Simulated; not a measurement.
SiO2:
```
CELL_PARAMETERS angstrom
      2.46567    -4.41072     0.00000
      2.46567     4.41072     0.00000
      0.00000     0.00000     8.20512
ATOMIC_POSITIONS crystal
  Si 0.42722 0.75493 0.06284
  Si 0.57278 0.24507 0.56284
  Si 0.75493 0.42722 0.93716
  Si 0.24507 0.57278 0.43716
  O  0.12150 0.55807 0.95123
  O  0.87850 0.44193 0.45123
  O  0.55807 0.12150 0.04877
  O  0.44193 0.87850 0.54877
  O  0.65422 0.34578 0.75000
  O  0.34578 0.65422 0.25000
  O  0.30846 0.30846 0.50000
  O  0.69154 0.69154 0.00000
```

Relaxed with r²SCAN. Special points in fractions of this cell's reciprocal vectors: Γ (0.000, 0.000, 0.000); Y (-0.500, 0.500, 0.000); C0 (-0.328, 0.672, 0.000); Σ0 (0.328, 0.328, 0.000); Z (0.000, 0.000, 0.500); A0 (0.328, 0.328, 0.500); E0 (-0.328, 0.672, 0.500); T (-0.500, 0.500, 0.500); S (0.000, 0.500, 0.000); R (0.000, 0.500, 0.500).

Q: List the band energies nearest the valence-band maximum at these points for the unnamed program at the r²SCAN level (PAW).

A: In eV from the valence-band maximum; about four levels below and three above (degenerate sets whole), none deeper than 8.9 eV; points with the same levels are listed once.

```
k                     below                above
--  -----------------------  -------------------
Γ    -0.59 -0.38 -0.14 0.00       6.33 8.85 9.28
Y    -0.85 -0.75 -0.56 0.00       8.76 8.97 9.70
C0  -0.97 -0.70 -0.62 -0.14       9.30 9.64 9.67
Z   -0.35 -0.35 -0.28 -0.28  7.22 7.22 9.89 9.89
A0  -0.63 -0.63 -0.51 -0.51  9.52 9.52 9.74 9.74
T   -0.67 -0.67 -0.35 -0.35  9.13 9.13 9.36 9.36
S   -0.74 -0.65 -0.51 -0.14       8.89 8.91 9.79
R   -0.62 -0.62 -0.42 -0.42  9.14 9.14 9.58 9.58
```

Space group C222_1. The first step of the workflow began from a Materials Project structure, measured or hypothetical; the Crystallography Open Database files this formula in space group No. 20, but the cells were not matched. It is not the phase usual at ambient conditions (space group No. 92, 152, 154). The r²SCAN relaxation kept the symmetry of its start; whether a distortion lowers the energy is not shown.

Potentials: the later of the program's two PAW sets.
